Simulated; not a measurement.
An unnamed-code run. Input:

Unnamed-code input:
```yaml
crystal:
  lattice:
    - [3.7847055166, 0.0, 0.0]
    - [0.0, 3.7847055166, 0.0]
    - [0.0, 0.0, 9.2103504247]
  atoms:
    - { symbol: Zr, position: [0.0, 0.5, 0.762366548] }
    - { symbol: Zr, position: [0.5, 0.0, 0.237633452] }
    - { symbol: Cu, position: [0.5, 0.5, 0.5] }
    - { symbol: Cu, position: [0.0, 0.0, 0.5] }
    - { symbol: Ge, position: [0.5, 0.5, 0.0] }
    - { symbol: Ge, position: [0.0, 0.0, 0.0] }
    - { symbol: Ge, position: [0.0, 0.5, 0.3289536449] }
    - { symbol: Ge, position: [0.5, 0.0, 0.6710463551] }
kpoints:
  mp_grid: { grid: [11, 11, 5] }
  band_path:
    path:
      - [[0.0, 0.0, 0.0], [0.0, 0.5, 0.0], [0.5, 0.5, 0.0], [0.0, 0.0, 0.0], [0.0, 0.0, 0.5], [0.0, 0.5, 0.5], [0.5, 0.5, 0.5], [0.0, 0.0, 0.5]]  # Γ-X-M-Γ-Z-R-A-Z
      - [[0.0, 0.5, 0.0], [0.0, 0.5, 0.5]]  # X-R
      - [[0.5, 0.5, 0.0], [0.5, 0.5, 0.5]]  # M-A
    npoints: 12
hamiltonian:
  xc: r2scan
  pseudopotentials: { kind: paw }
scf:
  n_extra_bands: 16
  convergence: { dr2_threshold: 0.0000000001 }
  occupations: { method: gaussian, width: 0.05 }
checkpoint: { write: metal.run }
output:
  forces: true
  stress: true
  eigenvalues: true
  cutoff_correction: 700 eV
  dos:
    e_range: [-15.0, 12.0]
    de: 0.05
    nscf_kmesh: { grid: [16, 16, 7] }
    projected: { site_lists: { cell: [Cu, Ge, Zr] } }
```

Output (shortened):

```
Pseudopotentials: kind: paw
Pseudopotential: Zr, paw, valence charge 12
Pseudopotential: Cu, paw, valence charge 19
Pseudopotential: Ge, paw, valence charge 14
Functional definition: r2SCAN
Crystal: 8 atoms, lattice volume = 131.929 Å³
Basis set: ecut = 500 eV, 3313 PW (Γ), exchange–correlation on 120×120×288 points (64 copies of the dense FFT grid, shifted against one another)
Bands: 75, of which v1, the nominal top of the filled ones, is band 59 counted from 1 (58 counted from 0)
Symmetry: 16 space group operations
Space group: P4/nmm (ITA 129), of the structure as read, at distance tolerance 5.1e-5 Å
k-points: 63 of 605
PAW frozen core: Zr, regenerated for the run's functional
PAW frozen core: Cu, regenerated for the run's functional
PAW frozen core: Ge, regenerated for the run's functional
Initial wavefunctions: pseudopotential atomic-orbital guess
Eigensolver: davidson
Functional: x = r2scan, c = r2scan; τ floored in thin density (d = 2e-4 eV/Å³)
SCF iter   1: F=—  HF=-38868.247662 eV  |F-HF|=—  |Δ(HF+E_count)|=         —  Δρ=2.61e-2  dr2=1.05e0  dr2_τ=2.14e-2  ethr=1.77e-3  ⟨swp⟩=5.1  Hψ=14900  notcnv=0  defer=264
all-band conjugate gradients solve this SCF's bands
preconditioner: auto → Kerker (q_TF=auto, 2.678 Å⁻¹)
SCF iter   2: F=—  HF=-38868.308479 eV  |F-HF|=—  |Δ(HF+E_count)|=   6.08e-2  Δρ=1.67e-2  dr2=1.96e-1  dr2_τ=6.29e-3  ethr=8.88e-4  ⟨swp⟩=2.0  Hψ=7127  notcnv=0  defer=532
SCF iter   3: F=—  HF=-38868.247350 eV  |F-HF|=—  |Δ(HF+E_count)|=   6.11e-2  Δρ=7.68e-3  dr2=1.64e-1  dr2_τ=5.23e-4  ethr=1.66e-4  ⟨swp⟩=2.0  Hψ=8386  notcnv=0  defer=532
SCF iter   4: F=—  HF=-38868.233669 eV  |F-HF|=—  |Δ(HF+E_count)|=   1.37e-2  Δρ=2.31e-3  dr2=3.12e-2  dr2_τ=1.61e-4  ethr=1.39e-4  ⟨swp⟩=1.9  Hψ=5717  notcnv=0  defer=535
SCF iter   5: F=—  HF=-38868.232142 eV  |F-HF|=—  |Δ(HF+E_count)|=   1.53e-3  Δρ=9.56e-4  dr2=6.06e-3  dr2_τ=2.21e-5  ethr=2.65e-5  ⟨swp⟩=1.7  Hψ=4409  notcnv=0  defer=535
SCF iter   6: F=—  HF=-38868.232282 eV  |F-HF|=—  |Δ(HF+E_count)|=   1.40e-4  Δρ=6.58e-4  dr2=1.37e-3  dr2_τ=3.62e-6  ethr=5.14e-6  ⟨swp⟩=2.0  Hψ=5262  notcnv=0  defer=535
SCF iter   7: F=—  HF=-38868.232257 eV  |F-HF|=—  |Δ(HF+E_count)|=   2.44e-5  Δρ=2.60e-4  dr2=1.22e-4  dr2_τ=3.98e-7  ethr=1.16e-6  ⟨swp⟩=2.0  Hψ=4695  notcnv=0  defer=535
SCF iter   8: F=—  HF=-38868.232254 eV  |F-HF|=—  |Δ(HF+E_count)|=   2.82e-6  Δρ=1.17e-4  dr2=4.14e-5  dr2_τ=1.12e-6  ethr=1.03e-7  ⟨swp⟩=2.0  Hψ=5024  notcnv=0  defer=535
SCF iter  15: F=-38868.232255 eV  HF=-38868.232255 eV  |F-HF|=2.18e-11  |Δ(HF+E_count)|=  2.18e-11  Δρ=1.17e-7  dr2=2.00e-11  dr2_τ=9.20e-13  ethr=1.00e-12  ⟨swp⟩=9.2  Hψ=18764  notcnv=0
SCF 1 converged in 15 iterations: F = -38868.232255 eV  dr2 = 2.00e-11
NSCF: frozen V_eff on 111 k-points
NSCF: frozen V_eff on 180 k-points
SCF converged after 15 iterations
Free energy (F): -38868.232255 eV
Harris-Foulkes:  -38868.232255 eV  (|F-HF|=2.18e-11)
Internal energy: -38868.228443 eV  (E = F + TS)
E sigma→0 (E₀):  -38868.230349 eV
Entropy (-TS):   -0.003813 eV (-0.477 meV/atom)
Estimated correction to a cutoff of 700 eV: -0.013444 eV
Fermi energy:    14.160478 eV
--- Per-component energies (eV) ---
  E_band       = -1379.343144
  E_kinetic    = 1713.223773
  E_local      = -21476.853161  (includes V_loc(G=0)·N_el)
  E_nonlocal   = 2626.329840
  E_hartree    = 9545.710070
  E_xc         = -760.524372
  E_vxc        = -950.847816  (∫ρ·V_xc dr)
  E_paw        = -17431.676363  (= ΣΔE_a)
  E_vpaw       = -2441.213015  (= ΣTr[D̂ρ^β])
  E_aug_tail   = 0.000381  (compensation charges beyond the density's cutoff)
  E_vtau       = 58.596769  (kinetic-family band-sum trace: ∫τ·v_τ [+ j·A + Jᵃ·Aᵃ] dr)
  E_ewald      = -13079.163848
  E_core_change = -5.274762  (= ΣΔE_core)
  E_smearing   = -0.003813  (= −TS)
  E_closure    = 0.000000  (closes the sum)
  Σ components = -38868.232255   (vs F -38868.232255, Δ=0.00e0)
  [band-id]    e_kinetic+e_local+e_nonlocal+2·e_hartree+e_vxc+e_vpaw+e_augmentation_tail+e_vtau = -1379.343089   (vs E_band -1379.343144, Δ=5.42e-5)
--- Forces (eV/Å), atoms counted from 1 ---
  atom   1  Zr     0.00000000     0.00000000    -0.00024626
  atom   2  Zr     0.00000000     0.00000000     0.00024626
  atom   3  Cu     0.00000000     0.00000000     0.00000000
  atom   4  Cu     0.00000000     0.00000000     0.00000000
  atom   5  Ge     0.00000000     0.00000000     0.00000000
  atom   6  Ge     0.00000000     0.00000000     0.00000000
  atom   7  Ge     0.00000000     0.00000000    -0.00063845
  atom   8  Ge     0.00000000     0.00000000     0.00063845
  max |Σ_I F_I| component: 1.73e-18 eV/Å
--- Stress (GPa, compression-positive) ---
       -0.009563       0.000000       0.000000
        0.000000      -0.009563       0.000000
        0.000000       0.000000       0.005380
  P = ⅓ Tr σ = -0.0046 GPa (-0.046 kbar)
  The stress holds the Pulay correction. Without it, at fixed plane waves, as pw.x and ABINIT print it: P = -0.0868 GPa
  The stress includes an estimate of the error left by incomplete SCF convergence (largest component 0.0000 GPa).
--- Band table (eV; the first three rows and the last of 63) ---
  k-point 0: bands = ["-102.6543", "-102.6495", "-58.5080", "-58.5020", "-58.4692", "-58.4692", "-58.4383", "-58.4383", "-36.2948", "-36.2945", "-13.7139", "-13.7002", "-13.6236", "-13.6236", "-13.6211", "-13.6211", "-10.9017", "-10.7959", "-10.6818", "-10.6643", "-10.6643", "-10.6125", "-10.5828", "-10.5828", "-10.5389", "-10.5242", "-10.4757", "-10.4749", "-10.4738", "-10.4738", "-10.4719", "-10.4719", "-10.4453", "-10.4437", "-10.4436", "-10.4413", "1.7234", "3.2478", "4.1954", "8.7811", "9.0605", "9.9175", "9.9175", "10.0647", "10.1942", "11.0656", "11.1207", "11.1207", "11.1298", "11.3484", "11.6292", "11.6856", "11.6856", "12.0368", "12.5770", "13.1093", "13.1093", "13.6189", "14.9520", "15.3843", "15.3843", "16.3172", "16.3327", "17.0407", "17.0407", "18.5861", "18.6185", "19.1114", "19.1714", "19.1714", "19.4609", "19.4645", "20.4882", "20.5469", "21.3381"]
  k-point 1: bands = ["-102.6543", "-102.6495", "-58.5080", "-58.5020", "-58.4692", "-58.4692", "-58.4383", "-58.4383", "-36.2948", "-36.2945", "-13.7129", "-13.7012", "-13.6236", "-13.6236", "-13.6211", "-13.6211", "-10.9017", "-10.7959", "-10.6818", "-10.6643", "-10.6643", "-10.6125", "-10.5828", "-10.5828", "-10.5389", "-10.5242", "-10.4757", "-10.4750", "-10.4740", "-10.4740", "-10.4718", "-10.4718", "-10.4453", "-10.4437", "-10.4437", "-10.4412", "1.7668", "3.0581", "4.3980", "8.4472", "9.3161", "9.9150", "9.9150", "10.0647", "10.2392", "10.8235", "11.0070", "11.1222", "11.1222", "11.6292", "11.7117", "11.7117", "11.7746", "12.0368", "12.7217", "13.0390", "13.0390", "13.4869", "14.8815", "15.5093", "15.5093", "16.3011", "16.3490", "16.9780", "16.9780", "18.1218", "18.2852", "18.8661", "19.1292", "19.1292", "19.8043", "20.0325", "20.4746", "21.0058", "21.1314"]
  k-point 2: bands = ["-102.6543", "-102.6495", "-58.5080", "-58.5020", "-58.4692", "-58.4692", "-58.4383", "-58.4383", "-36.2947", "-36.2945", "-13.7108", "-13.7033", "-13.6236", "-13.6236", "-13.6211", "-13.6211", "-10.9017", "-10.7959", "-10.6818", "-10.6643", "-10.6643", "-10.6125", "-10.5828", "-10.5828", "-10.5389", "-10.5242", "-10.4755", "-10.4751", "-10.4742", "-10.4742", "-10.4716", "-10.4716", "-10.4453", "-10.4440", "-10.4436", "-10.4409", "1.8535", "2.8069", "4.6627", "8.1222", "9.5122", "9.9111", "9.9111", "10.0647", "10.3441", "10.6514", "10.7989", "11.1243", "11.1243", "11.6292", "11.7583", "11.7583", "12.0368", "12.3928", "12.9274", "12.9274", "12.9496", "13.1190", "14.7499", "15.7366", "15.7366", "16.2878", "16.3626", "16.8412", "16.8412", "17.6353", "18.0119", "18.6002", "19.0711", "19.0711", "20.1561", "20.3404", "20.8498", "20.8800", "20.8800"]
  k-point 62: bands = ["-102.6519", "-102.6518", "-58.5050", "-58.5049", "-58.4724", "-58.4718", "-58.4363", "-58.4357", "-36.2815", "-36.2815", "-13.7378", "-13.7368", "-13.7326", "-13.7317", "-13.6808", "-13.6807", "-10.7869", "-10.7803", "-10.6914", "-10.6876", "-10.6721", "-10.6705", "-10.5775", "-10.5758", "-10.5435", "-10.5395", "-10.4777", "-10.4769", "-10.4732", "-10.4720", "-10.4705", "-10.4701", "-10.4372", "-10.4371", "-10.4207", "-10.4207", "5.1021", "5.1372", "5.9004", "6.1757", "8.4156", "8.5623", "8.9378", "9.1014", "10.3773", "10.4402", "10.4696", "10.4918", "10.7699", "10.7853", "11.2400", "11.3341", "11.3349", "11.5832", "11.8298", "12.1037", "12.3816", "12.4140", "12.6052", "12.8418", "16.5818", "16.6219", "17.5785", "17.7229", "17.7955", "18.3133", "18.4594", "18.8231", "18.9716", "19.0906", "20.1298", "20.4210", "21.4682", "21.8636", "22.1342"]
  band table: 75 of 75 bands, residual norms ≤ 1.0e-3 eV
```

Cost: about 4 core-minutes (a rough figure) on shared cores.

The first step of the workflow began from a Materials Project structure, measured or hypothetical; the Crystallography Open Database copy checked does not list it. Its standing as an ambient phase is unchecked. Symmetry was held in the r²SCAN relaxation; whether a distortion lowers the energy is not shown. No spin polarisation was allowed. Spin–orbit coupling is left out wherever it is not named.

Potentials: the later of the program's two PAW sets.

The unnamed code is a plane-wave DFT program.
